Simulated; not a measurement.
Crystals of one structure type (CsCl type) and one family of elements, relaxed and computed with plane-wave PAW LDA.

```csv
crystal,V (Å³/atom),"highest Γ mode, no LO–TO term (cm⁻¹)"
TiFe,12.01,251
TiRu,13.78,231
TiOs,14.04,238
HfRu,16.10,174
HfOs,16.39,160
ZrRu,16.53,?
ZrOs,16.79,189
```

**Question.** Fit a straight line to ln ω against ln V and predict the withheld value.

**Answer.** Least squares on the 6 shown rows: ln ω = -1.27 × ln V + (8.737), with a scatter of 8 %. For ZrRu this gives 177. The run itself gave 192, above the line by about as much as the scatter.

Standing as an ambient phase not checked: TiFe, CsCl type; TiRu, CsCl type; TiOs, CsCl type; HfRu, CsCl type; HfOs, CsCl type; ZrRu, CsCl type; ZrOs, CsCl type. All cells were relaxed under the symmetry of their starts (and spin orders); stability against distortions was not tested throughout. Rows with no word on spin ran without spin polarisation. Spin–orbit coupling is left out wherever it is not named.

Potentials: the later of the program's two PAW sets.
